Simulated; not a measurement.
A structure of GaN relaxed with PBEsol (plane waves to 420 eV, PAW, scalar-relativistic); single points at other levels follow on the same geometry (PAW; HSE06 at 420 eV on a 8×8×8 k-mesh; no spin-orbit coupling). Space group Fm-3m (No. 225).

```xyz
2
Lattice="0.0000 2.1099 2.1099 2.1099 0.0000 2.1099 2.1099 2.1099 0.0000" Properties=species:S:1:pos:R:3 pbc="T T T"
Ga     0.0000     0.0000     0.0000
N      2.1099     2.1099     2.1099
```

```tsv
level	gap (eV)	kind	conduction minimum
PBEsol	0.54	indirect	X
HSE06	[?]	–	[?]
```

Problem. What belongs in the gaps?

Solution. 
- HSE06, gap (eV): 1.89
- HSE06, conduction minimum: X

HSE06 gaps come from a coarse mesh plus a few chosen points, so they may be too large. No spin polarisation in the result.

The run could not lose the symmetry of its start.

All atoms sit on sites fixed by symmetry, so only the cell could relax.

The relaxed structure has the type that GaN is known to take under pressure; here it was relaxed at zero pressure, from a generated start.
